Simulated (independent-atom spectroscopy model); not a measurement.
## X-ray reflectivity of Si₃N₄ / SiC / GaAs

Model calculation of the specular X-ray reflectivity by Parratt recursion with Névot-Croce roughness and Henke factors; no beam divergence or background; θ is the grazing angle of incidence, not 2θ. Photon energy 8047.8 eV; layers from the top.

```
layer  density (g/cm³)  thickness (nm)  roughness of its top (nm)
Si₃N₄             3.04            14.9                       0.54
  SiC             2.87            2.72                       0.84
 GaAs             5.32       substrate                       0.34
```

(θ (°), log₁₀ R): (0.100, -0.01), (0.150, -0.01), (0.200, -0.02), (0.250, -0.04), (0.300, -0.47), (0.350, -0.91), (0.400, -1.57), (0.450, -3.17), (0.500, -2.20), (0.550, -2.07), (0.600, -2.38), (0.650, -3.26), (0.700, -3.43), (0.750, -2.86), (0.800, -2.86), (0.850, -3.23), (0.900, -4.28), (0.950, -3.88), (1.000, -3.44), (1.050, -3.47), (1.100, -3.88), (1.150, -5.06), (1.200, -4.33), (1.250, -3.94), (1.300, -4.00), (1.350, -4.45), (1.400, -5.83), (1.450, -4.74), (1.500, -4.39), (1.550, -4.46), (1.600, -4.96), (1.650, -6.83), (1.700, -5.12), (1.750, -4.80), (1.800, -4.89), (1.850, -5.42), (1.900, -7.85), (1.950, -5.49), (2.000, -5.19), (2.050, -5.29), (2.100, -5.83), (2.150, -7.27), (2.200, -5.86), (2.250, -5.57), (2.300, -5.68), (2.350, -6.20), (2.400, -7.13), (2.450, -6.21), (2.500, -5.95), (2.550, -6.06)

The reflectivity stays below one half from 0.3° on. Away from its ends the grid shows 9 minima deeper than 0.02 in log₁₀ R, and log₁₀ R is -6.1 at 2.55°.
